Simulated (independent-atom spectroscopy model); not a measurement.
**X-ray fluorescence of La₃Ga₄Cl**

Material: La₃Ga₄Cl, density 6.363 g/cm³ (from a cell in the Crystallography Open Database). Calculated with the Sherman equation for a thick sample under monochromatic light: primary fluorescence only, ideal detector. Only a fixed set of main lines is modelled (Kα, Kβ; from Sc Lℓ, Lη, Lα, Lβ1-4,6,15, Lγ1-3; from Gd Mα and Mβ, which are rough), and Siegbahn partners within 80 eV are merged at their weighted mean. Lines under 1 keV or 0.3 % are left out.

Input settings:

```yaml
task: "xrf"
elements: ["La", "Ga", "Cl"]
counts: [3, 4, 1]
density: 6.363   # g/cm^3
photon_energy: 17.479   # keV
incidence_angle: 45   # deg
take_off_angle: 45   # deg
```

Conditions: 17.479 keV photons, incidence 45°, take-off 45° from the surface.

```
energy (keV)  assignment  relative intensity  depth (μm)
       4.649    La Lα1,2                 6.2         3.2
       5.042      La Lβ1                 4.4         3.8
       5.062      La Lβ4                0.96         3.8
       5.143      La Lβ3                 1.5         3.9
       5.384   La Lβ2,15                 1.4         4.3
       5.792      La Lγ1                0.53         2.7
       6.069    La Lγ2,3                0.36         2.4
       9.243    Ga Kα1,2               100.0         5.4
      10.263    Ga Kβ1,3                17.3         6.7
```

The depth is the 1/e sampling depth of each line in this geometry.

No peak is listed for Cl: its lines are not excited, lie outside the range or fall under the cut.
